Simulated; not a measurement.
Be5Au in space group F-43m (No. 216; Be on 16e, Au on 4a, Be on 4c) at seven volumes, the unnamed program at the r²SCAN level (PAW), atoms relaxed at each in a fixed cubic cell. One row is withheld.

| V (Å³/atom) | P (GPa) |
|---|---|
| 8.595 | 16.40 |
| 8.878 | 10.10 |
| 9.161 | ? |
| 9.445 | -0.01 |
| 9.728 | -4.05 |
| 10.011 | -7.54 |
| 10.295 | -10.56 |

Q: Fit the shown pressures and predict the withheld one.

A: Third-order Birch–Murnaghan: P = (3/2)B₀(x^(7/2) − x^(5/2))[1 + (3/4)(B′ − 4)(x − 1)] with x = (V₀/V)^(2/3). Least squares on the six rows gives V₀ = 9.444 Å³/atom, B₀ = 144.9 GPa, B′ = 3.90. At V = 9.161, x = 1.0205 and P = 4.68 GPa. The run itself gave 4.67 GPa.

The workflow started from an entry of the Crystallography Open Database (COD). Its standing as an ambient phase is unchecked. Symmetry was held in the r²SCAN relaxation; its stability against distortions is not shown here. Spin–orbit coupling is left out wherever it is not named.

Potentials: the later of the program's two PAW sets.
